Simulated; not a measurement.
A starting guess for Au:

```
CELL_PARAMETERS angstrom
      0.00000     2.04000     2.04000
      2.04000     0.00000     2.04000
      2.04000     2.04000     0.00000
ATOMIC_POSITIONS crystal
  Au 0.00000 0.00000 0.00000
```

Task: What pressure does LDA (plane waves, PAW) find here?

Result: -4.4 GPa.

Task: Cell and atoms are relaxed under the start's symmetry. What changes?

Result: The volume shrinks by 2.4 % and the energy changes by -6 meV/atom; space group Fm-3m. Structure at the end of this first relaxation, on a 14×14×14 k-mesh:
```
CELL_PARAMETERS angstrom
      0.00000     2.02386     2.02386
      2.02386     0.00000     2.02386
      2.02386     2.02386     0.00000
ATOMIC_POSITIONS crystal
  Au 0.00000 0.00000 0.00000
```

Symmetry was held in the LDA relaxation. Scalar-relativistic: spin–orbit coupling is off unless named, which matters more the heavier the elements.

Potentials: the earlier of the program's two PAW sets. The files were generated under PBE; for other functionals the program regenerates the frozen cores, and for LDA and PBEsol the local potential too.
